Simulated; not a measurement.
Crystals of one structure type (fcc (Cu type)), relaxed and computed with plane-wave PAW PBEsol.

```csv
crystal,a (Å),"spin order, net moment (μB/atom)"
Li,4.322,not spin-polarised
Ca,5.455,not spin-polarised
Ni,3.464,ferromagnetic; net 0.63
Pd,3.875,not spin-polarised
Cs,[?],not spin-polarised
Ir,3.830,not spin-polarised
Au,4.082,not spin-polarised
Pb,4.935,not spin-polarised
```

Problem. Fill in the missing entries.

Solution. 
- Cs, a (Å): 7.569

Spin orders computed, not proven ground states: Ni, fcc (Cu type) ferromagnetic. Not the usual ambient phase: Li, fcc (Cu type); Cs, fcc (Cu type). All cells were relaxed under the symmetry of their starts (and spin orders); stability against distortions was not tested throughout. Named crystals with no word on spin ran without spin polarisation. Scalar-relativistic: spin–orbit coupling is off unless named, which matters more the heavier the elements.

Potentials: the earlier of the program's two PAW sets. The files were generated under PBE; for other functionals the program regenerates the frozen cores, and for LDA and PBEsol the local potential too.
